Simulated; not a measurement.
TaP4Si2:
```xyz
7
Lattice="3.5403 0.0000 0.0000 -1.7702 3.0660 0.0000 0.0000 0.0000 45.0000" Properties=species:S:1:pos:R:3 pbc="T T F"
P      0.0000     2.0440    17.7988
Si     1.7702     1.0220    18.7893
P      1.7702     1.0220    21.0262
Ta     0.0000     0.0000    22.5000
P      1.7702     1.0220    23.9738
Si     1.7702     1.0220    26.2107
P      0.0000     2.0440    27.2012
```
The layer is periodic in x and y and isolated along z.

Relaxed with PBE.

Problem. All from plane-wave PAW PBE, unless another level is named. Give the electronic character.

Solution. metallic.

Problem. Give the work function.

Solution. 5.29 eV.

Problem. And the gap with spin–orbit coupling?

Solution. none.

Space group P-6m2 (MA2Z4 (prismatic core, outer Z over the empty site)-type). The layer was typed in or built on a layer type; whether it exists free-standing was not checked. The PBE relaxation kept the symmetry of its start; whether a distortion lowers the energy is not shown. The workflow began spin-polarised and lost its moments. The cell computed holds one Ta atom, so antiferromagnetic order between Ta atoms was not within reach. Spin–orbit coupling is left out wherever it is not named.

Potentials: the later of the program's two PAW sets.
